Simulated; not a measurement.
A starting guess for SiC:

```yaml
crystal:
  lattice:
    - [0.00000, 2.01292, 2.01292]
    - [2.01292, 0.00000, 2.01292]
    - [2.01292, 2.01292, 0.00000]
  atoms:
    - { symbol: C, position: [0.00000, 0.00000, 0.00000] }
    - { symbol: Si, position: [0.50000, 0.50000, 0.50000] }
```

Task: What pressure does PBE in a plane-wave PAW code find here?

Result: 5.8 GPa.

Task: Cell and atoms are relaxed under the start's symmetry. What changes?

Result: The volume grows by 2.5 % and the energy changes by -3 meV/atom; space group Fm-3m. Structure at the end of this first relaxation, on a 10×10×10 k-mesh:
```yaml
crystal:
  lattice:
    - [0.00000, 2.02941, 2.02941]
    - [2.02941, 0.00000, 2.02941]
    - [2.02941, 2.02941, 0.00000]
  atoms:
    - { symbol: C, position: [0.00000, 0.00000, 0.00000] }
    - { symbol: Si, position: [0.50000, 0.50000, 0.50000] }
```

This is a known high-pressure phase of the composition, computed here at zero pressure and temperature. Symmetry was held in the PBE relaxation; whether a distortion lowers the energy is not shown. Its formation energy is positive at this level, so at zero pressure this phase lies above the separate elements and can be metastable at best.

Potentials: the later of the program's two PAW sets.
